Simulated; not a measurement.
A starting guess for Si2W:

```xyz
3
Lattice="-1.6125 1.6125 3.9467 1.6125 -1.6125 3.9467 1.6125 1.6125 -3.9467" Properties=species:S:1:pos:R:3 pbc="T T T"
W      0.0000     0.0000     0.0000
Si     0.0000     0.0000     2.6466
Si     0.0000     0.0000     5.2467
```

Question: What pressure and largest force component does r²SCAN (plane waves, PAW) find here?

Answer: -4.6 GPa and 0.03 eV/Å.

Question: Cell and atoms are relaxed under the start's symmetry. What changes?

Answer: The volume shrinks by 1.9 % and the energy changes by -5 meV/atom; space group I4/mmm. Structure at the end of this first relaxation, on a 10×10×10 k-mesh:
```xyz
3
Lattice="-1.6062 1.6062 3.9009 1.6062 -1.6062 3.9009 1.6062 1.6062 -3.9009" Properties=species:S:1:pos:R:3 pbc="T T T"
W      0.0000     0.0000     0.0000
Si     0.0000     0.0000     2.6142
Si     0.0000     0.0000     5.1876
```

The r²SCAN relaxation kept the symmetry of its start. The run is not spin-polarised. Scalar-relativistic: spin–orbit coupling is off unless named, which matters more the heavier the elements.

Potentials: the later of the program's two PAW sets.
